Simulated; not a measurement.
# Formation energy of TlAt in the CsCl-type structure

Method: r²SCAN, scalar-relativistic; no spin polarisation; PAW, 600 eV, Γ-centred 6×6×6 mesh, 0.05 eV Gaussian smearing; PAW files: the program's generated set soft_2.

The cell came from substitution into a structure type; whether the compound takes it is for experiment to say.

It takes space group Pm-3m (No. 221, cubic). Conventional cell: a = 4.328 Å, b = 4.328 Å, c = 4.328 Å, α = 90.00°, β = 90.00°, γ = 90.00°. Tl (site symmetry m-3m) is surrounded by 8 At at 3.75 Å. At (site symmetry m-3m) has 8 Tl at 3.75 Å as nearest neighbours. (Neighbours are counted to 15 % beyond the shortest distance.)

The elements were computed in their standard states with the same datasets, cutoff and functional (metals past bismuth relaxed, though not below 94.5 % of their measured volumes, the rest of the way estimated from pressure and bulk modulus). The standard states of At and Fr have never been measured, so computed structures stand in. Absolute energies hang on the potentials; compare differences alone.

Energy of the relaxed cell (2 atoms, smearing extrapolated to zero): -29226.067 eV. Elements, in eV/atom: Tl -11458.584, At -17766.298.

Q: What is the formation energy?

A: [-29226.067 − (1 × -11458.584 + 1 × -17766.298)] / 2 = -0.59 eV/atom, or -57 kJ per mole of atoms.

The value is for 0 K, without zero-point energy. A negative value shows stability against the elements alone, not against other compounds or structures.

Bader charges against formal ones: Tl +0.57 (+1), At −0.57 (−1). The cations give up 57 % of the formal charge; Bader charges stay under formal ones because the anions' density reaches into the cations' basins, the more so the higher the formal charge and the softer the anion.

 Spin–orbit coupling, which matters for such heavy elements, is left out. The cutoff lies a little under the one recommended for one of the datasets.

Cost: 6 of the runs behind this (r2SCAN single point; inputs of 2 atoms) took 4.1 to 19 s of wall time each (median 4.2 s), on 2 threads of Intel Xeon Platinum 8259CL (Skylake/Cascade Lake). Launch command: `dft run input.yaml --threads 2 --pin off --max-ram 3072MiB --backend cpu --events-out ev --progress --plain --runs-dir out`. The hosts were shared, so the times are rough. The program was a development build.
